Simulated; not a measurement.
Relaxed Mg3Sb2 (A-La2O3 type, space group P-3m1):

```
Mg3Sb2
1.0
    4.59592     0.00000     0.00000
   -2.29796     3.98018     0.00000
    0.00000     0.00000     7.27158
Sb Mg
2 3
Cartesian
  0.00000   2.65345   1.64194
  2.29796   1.32673   5.62964
  0.00000   0.00000   0.00000
  0.00000   2.65345   4.59831
  2.29796   1.32673   2.67327
```

In each cell atom 1 (Sb, nearest neighbour Mg at 2.847 Å; its periodic images, 4.6 Å or more away, move with it) moves by s·(0.577, 0.577, 0.577) (along Cartesian [111]), the rest being held.

Computed with PBE (plane waves to 420 eV, PAW, scalar-relativistic). k mesh 10×10×5 (Γ-centred), Fermi-Dirac smearing 0.05 eV. The energy includes the smearing's −TS. Mg3Sb2 was relaxed with its symmetry unable to fall. Spin-orbit coupling is left out, though Sb is heavy. The zero of ΔE is the undisplaced structure.

**Question.** Give the computed ΔE (eV/cell) at s (Å) = -0.224, -0.168, -0.112, -0.056, 0.056, 0.112, 0.168, 0.224.

**Answer.** 
```csv
s (Å),ΔE (eV/cell)
-0.224,0.0962
-0.168,0.0546
-0.112,0.0245
-0.056,0.0062
0.056,0.0065
0.112,0.0260
0.168,0.0591
0.224,0.1062
```

(For displaced atoms, the force is minus the slope of the energy, and its curvature is a force constant, which sets phonon frequencies.)
